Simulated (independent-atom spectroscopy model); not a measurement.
# Data sheet for NaBS₂O₈ from an independent-atom model

Density 2.353 g/cm³ (from a DFT-relaxed cell); formula mass 226 g/mol; mass fractions Na 10.2 %, B 4.8 %, S 28.4 %, O 56.6 %.

**X-ray fluorescence.** Calculated with the Sherman equation for a thick sample under monochromatic light: primary fluorescence only, ideal detector. Only a fixed set of main lines is modelled (Kα, Kβ; from Sc Lℓ, Lη, Lα, Lβ1-4,6,15, Lγ1-3; from Gd Mα and Mβ, which are rough), and Siegbahn partners within 80 eV are merged at their weighted mean. Lines under 1 keV or 0.3 % are left out.

Conditions: 59.54 keV photons, incidence 60°, take-off 40° from the surface.

```
energy (keV)  assignment  relative intensity  depth (μm)
       2.307     S Kα1,2               100.0         6.1
       2.464     S Kβ1,3                 7.4         7.3
```

The depth is the 1/e sampling depth of each line in this geometry.

**Core-loss edges.** Simulated for a thin specimen: atoms × partial cross section (first Born approximation, Dirac-Hartree-Slater continuum), single scattering, no white lines or giant resonances. Listed are K, p, d and f edges from 35 to 3200 eV; where a pair is split by more than 0.35 of the window only the lower edge is given, and overlap of windows is ignored.

Conditions: 300 keV beam, collection semi-angle 10 mrad, window 100 eV.

| edge (eV) | assignment | relative intensity | cross section (b) |
| --- | --- | --- | --- |
| 162 | S L2,3 | 100.0 | 39400 |
| 188 | B K | 12.1 | 9530 |
| 532 | O K | 13.1 | 1290 |
| 1071 | Na K | 0.33 | 263 |
| 2472 | S K | 0.068 | 27.0 |

**Photoelectron survey.** Simulated without chemical shifts from Dirac-Slater cross sections, dipole angular factors and TPP-2M paths; analyser transmission is flat. The TPP-2M gap parameter is set to 0, which shortens the paths if the solid is an insulator. At this photon energy non-dipole terms are ignored and TPP-2M is extrapolated. Listed are full shells bound by more than 14 eV, with kinetic energy above 150 eV and area above 1 % of the strongest (a doublet is listed only if both partners pass the cuts on binding and kinetic energy, and then whole if its stronger partner passes 1 %); Auger lines and the 2s levels of N, O and F are left out, and shallow levels are bands in real solids.

Conditions: photon energy 2984.3 eV, 60° between source and analyser.

```
binding energy (eV)  assignment  relative intensity
               63.5       Na 2s                 2.5
              162.5     S 2p3/2                 7.3
              163.6     S 2p1/2                 3.8
              188.0        B 1s                 2.0
              230.9        S 2s                19.7
              532.0        O 1s               100.0
             1070.8       Na 1s                34.5
             2472.0        S 1s                89.9
```

**Electron-excited X-ray lines.** Simulated for a thin foil from relativistic binary-encounter-Bethe cross sections with tabulated yields, Coster-Kronig feeding and branching; no absorption or detector response. Only a fixed set of main lines is modelled (Kα, Kβ; from Sc Lℓ, Lη, Lα, Lβ1-4,6,15, Lγ1-3; from Gd Mα and Mβ, which are rough), and Siegbahn partners within 80 eV are merged at their weighted mean. Lines under 0.5 % are left out.

Conditions: 300 keV beam, spectrum up to 20 keV.

| energy (keV) | assignment | relative intensity |
| --- | --- | --- |
| 0.183 | B Kα1,2 | 7.3 |
| 0.525 | O Kα1,2 | 100.0 |
| 1.041 | Na Kα1,2 | 17.4 |
| 2.307 | S Kα1,2 | 46.3 |
| 2.464 | S Kβ1,3 | 2.9 |
